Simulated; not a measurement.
Pr2SiRh3:
```xyz
6
Lattice="2.8175 1.6267 3.9041 -2.8175 1.6267 3.9041 0.0000 -3.2534 3.9041" Properties=species:S:1:pos:R:3 pbc="T T T"
Pr     0.0000     0.0000     7.4023
Pr     0.0000     0.0000     4.3098
Si     0.0000     0.0000     0.0000
Rh     0.0000    -1.6267     1.9520
Rh     1.4088     0.8133     1.9520
Rh    -1.4088     0.8133     1.9520
```
The run started spin-polarised and ended ferromagnetic, with the two Pr moments parallel.

This is the r²SCAN-relaxed structure.

Task: All from DFT-r²SCAN with PAW potentials, unless another level is named. Predict the electronic character.

Result: metallic (no gap).

Task: Give the density of states at the Fermi level.

Result: 0.54 states/eV per atom (mean over ±0.08 eV).

Space group R-3m. The first step of the workflow began from a Materials Project structure, measured or hypothetical; the Crystallography Open Database copy checked does not list it. Its standing as an ambient phase is unchecked. The cell was relaxed with r²SCAN under the symmetry of its start; whether a distortion lowers the energy is not shown. Magnetic state: ferromagnetic, the only order run, not a proven ground state. Caveat: open 4f shells can settle in a state that is not the lowest. Other orbital occupations within this spin state were not tried. No Hubbard U is applied. Spin–orbit coupling is left out wherever it is not named.

Potentials: the later of the program's two PAW sets.
